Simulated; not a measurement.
```
SiC
1.0
    3.08493     0.00000     0.00000
   -1.54247     2.67163     0.00000
    0.00000     0.00000     7.06170
Si C
3 3
Direct
  0.50000   0.00000   0.50000
  0.00000   0.50000   0.16667
  0.50000   0.50000   0.83333
  0.50000   0.00000   0.00000
  0.00000   0.50000   0.66667
  0.50000   0.50000   0.33333
```

Task: Compute the reciprocal basis b1, b2, b3 (a_i·b_j = 2π δ_ij).

Result: rows in 1/Å:
```
2.0367  1.1759  0.0000
0.0000  2.3518  0.0000
0.0000  0.0000  0.8898
```

Zone volume 4.262 Å⁻³.

Task: How many irreducible k-points remain of a Γ-centred 12×12×4 mesh, with time reversal?

Result: 57 of 576.

Task: Give a standard band path and its points in this reciprocal basis.

Result: This is not unique; one that fits is the path of Hinuma et al. (seekpath, lattice type hP2): Γ–M, M–K, K–Γ, Γ–A, A–L, L–H, H–A, L–M, H–K.

| point | k1 | k2 | k3 |
|---|---|---|---|
| Γ | 0.0000 | 0.0000 | 0.0000 |
| M | 0.5000 | 0.0000 | 0.0000 |
| K | 0.3333 | 0.3333 | 0.0000 |
| A | 0.0000 | 0.0000 | 0.5000 |
| L | 0.5000 | 0.0000 | 0.5000 |
| H | 0.3333 | 0.3333 | 0.5000 |

Cell and atoms are relaxed ones (PBE, not spin-polarised, no dispersion term). These elements were put into this structure type; it need not be a real phase. Worked out with spglib and pymatgen to 0.01 Å.
